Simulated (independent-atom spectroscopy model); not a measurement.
Calculated: angle-resolved photoelectron peak ratio of a uniform film on a substrate, with effective attenuation lengths from TPP-2M inelastic mean free paths (nominal band gaps) corrected for elastic scattering by the single-scattering albedo, Dirac-Hartree-Slater cross sections, magic-angle geometry in the dipole approximation. Angles are from the surface normal. Film WO₃ (6.86 g/cm³) on SrTiO₃ (5.12 g/cm³), photon energy 1486.7 eV, peaks W 4d5/2 (film) and Ti 2p3/2 (substrate).

Attenuation lengths: 1.80 nm for the film peak in the film, 1.55 nm for the substrate peak in the film and 1.69 nm in the substrate.

Q: The model is R = R∞·[1 − exp(−d/(L_f cos θ))]/exp(−d/(L_s cos θ)), with L_f and L_s the lengths of the film and substrate peaks in the film, and R∞ = 2.133 the ratio of the two bulk signals. How thick is the film?

| emission angle (°) | film/substrate ratio |
| --- | --- |
| 0 | 38.3 |
| 10 | 40.2 |
| 20 | 46.9 |
| 30 | 62.2 |
| 40 | 99.1 |
| 45 | 138 |
| 50 | 212 |

A: d = 4.6 nm. At normal emission 1 − exp(−d/L_f) = 0.922 and exp(−d/L_s) = 0.0514, which gives R ≈ 38.3.
